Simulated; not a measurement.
Starting cell, hypothetical Au (diamond):

```
Au
1.0
    0.00000     6.02503     6.02503
    3.01252     3.01252     6.02503
    3.01252     3.01252     0.00000
Au
4
Direct
  0.00000   0.75000   0.75000
  0.50000   0.75000   0.75000
  0.00000   0.50000   0.50000
  0.50000   0.50000   0.50000
```

The atoms are displaced by Q × the pattern below (from a DFPT mode at X = (0.5, 0.5, 0.0), largest move 1; Q in Å), at fixed cell. It is one choice among 2 degenerate patterns. (q is in reciprocal vectors of the primitive cell; the cell shown is doubled to hold the pattern.)

```csv
atom,x,y,z
Au3,0.000,0.000,1.000
Au4,0.000,0.000,-1.000
```

Atoms not listed stay in place.

Method: PBEsol (plane waves to 420 eV, PAW, scalar-relativistic). k mesh 13×13×13 (Γ-centred), Fermi-Dirac smearing 0.05 eV. E stands for the smeared free energy. With partly filled bands, energies and forces of such displacements shift with the k mesh and the smearing. Au was placed on the diamond prototype; in this space group it isn't among the measured cells at hand, so it is a hypothetical phase, unless it forms under other conditions; the measured ambient cells at hand have space group No. 225. Au was relaxed with its symmetry unable to fall, and the undisplaced structure is a saddle: other modes at the same X point are imaginary in DFPT, though the one scanned here is not. Spin-orbit coupling is left out, though Au is heavy. ΔE is measured from the undisplaced structure. The last digit holds for this mesh only.

```
Q (Å)   ΔE (meV/cell)
------  -------------
-0.180          256.9
-0.150          178.9
-0.120       withheld
-0.090           64.7
-0.060           28.8
-0.030            7.2
0.000             0.0
0.030             7.2
0.060            28.8
0.090            64.7
0.120        withheld
0.150           178.9
0.180           256.9
```

Question: Fit an even polynomial form (powers 2, 4) to the given rows and predict ΔE at Q = -0.120.

Answer: Least squares on the 11 given rows: ΔE = (8005)·Q² + (-2346)·Q⁴, in meV/cell with Q in Å; root-mean-square residual 0.01 meV/cell. At -0.120 the fit gives 114.8 meV/cell; the calculation gives 114.7 meV/cell, so the interpolation is off by 0.1 (+0.1 %). The quadratic term alone would give 115.3 meV/cell.

(For displaced atoms, the force is minus the slope of the energy, and its curvature is a force constant, which sets phonon frequencies.)
